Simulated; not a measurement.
A short materials screen. Write poles want the highest saturation polarisation; a perpendicular memory layer wants a low one, since shape anisotropy grows as its square.

bcc Fe serves as the reference. All rows are magnetic metals at this level.

Where the numbers come from: net moment, volume per atom: PBE, relaxed cell.

Model phases, started by placing the elements on a structure type or from a typed cell, with no claim that they are known: Fe2Ge (P4/nmm, tP6). Runs started from generated or typed cells of the structure named: bcc Fe; hcp Co. Magnetic states: FeCo ferromagnetic, the lowest of the collinear orders tried; bcc Fe ferromagnetic, the lowest of the collinear orders tried; V3Si ferromagnetic, as set for this run; hcp Co ferromagnetic, the lowest of the collinear orders tried; Fe2Ge (P4/nmm, tP6) ferromagnetic, the lowest of the collinear orders tried; MnSi ferromagnetic, the lowest of the collinear orders tried. Real MnSi is a long-period helimagnet, ordered only at low temperature, and its measured moment is far smaller than PBE's. Magnetic at some levels of our runs and not at others: V3Si. Real V3Si is a nonmagnetic metal and a superconductor at low temperature; its ferromagnetic state here was not shown to be the lowest. Spin–orbit coupling is left out unless named.

Model: μ₀M_s = 11.65 T × moment/V; thin-film shape anisotropy (μ₀M_s)²/2μ₀ = 0.3979 × (μ₀M_s)²; M_s = μ₀M_s/μ₀ = 795.8 kA/m per tesla.

| crystal | net moment (μB/atom) | V (Å³/atom) | Cr, Mn, Fe, Co and Ni share (%) | μ₀M_s (T) | shape anisotropy (MJ/m³) | M_s (kA/m) |
|---|---|---|---|---|---|---|
| FeCo (CsCl type) | 2.27 | 11.51 | 100 | 1.264 | 0.64 | 1010 |
| bcc Fe, reference | 2.17 | 11.35 | 100 | 2.227 | 2.0 | 1770 |
| V3Si (Pm-3n) | 0.14 | 12.99 | 0 | 0.126 | 0.0063 | 100 |
| hcp Co | 1.62 | 10.86 | 100 | 1.738 | 1.2 | 1380 |
| Fe2Ge (P4/nmm, tP6) | 1.30 | 12.80 | 67 | 1.183 | 0.56 | 941 |
| MnSi (P2₁3) | 0.50 | 11.53 | 50 | 0.505 | 0.10 | 402 |

### Question
In one row the value of «μ₀M_s (T)» was worked out wrongly and carried along the row. Which row, and what follows once it is corrected?

### Answer
The row of FeCo shows 1.264. From its own inputs, μ₀M_s = 11.65 × 2.27/11.51 = 2.298 T. Carried on: shape anisotropy: 0.3979 × 2.298² = 2.1 MJ/m³; M_s: 795.8 × 2.298 = 1830 kA/m. The other rows agree with the rules.

With the correction: By saturation polarisation (highest first): FeCo (2.298 ± 0.13) ≈ bcc Fe (2.227 ± 0.13), hcp Co (1.738 ± 0.098), Fe2Ge (P4/nmm, tP6) (1.183 ± 0.067), MnSi (0.505 ± 0.029, from a PBE moment far above the measured one, a miss that the ± doesn't cover), V3Si (0.126 ± 0.0071, from a computed moment that the real compound lacks). The ± follows from allowances picked for this note (net moment 4 %, volume per atom 4 %), carried to first order and added in quadrature; ≈ joins neighbours closer than their two ± added in quadrature.

Moments are spin-only and for 0 K, and no ordering temperature is computed, so some rows may not be ordered at room temperature. Where several phases of a formula are at hand, those over 0.1 eV/atom above the lowest were not drawn (by r²SCAN where it compared them, else by the largest value; a layered or molecular lowest phase counts only with a dispersion term); other phases could lie lower still. Apart from V3Si, the rows are a sample of familiar magnets and of other metals with μ₀M_s over 0.8 T and half their atoms or more magnetic. Limits of the draw: over 0.1 μB an atom, familiar magnets or orders found lowest among those tried (V3Si is neither). As a rule kept out of such tables: 4f compounds, open-shell compounds run without a Hubbard term, cells found unstable in the tests at hand, cells close to a higher symmetry, and runs set to a pressure or over 12 % in volume from the crystal's fullest run.
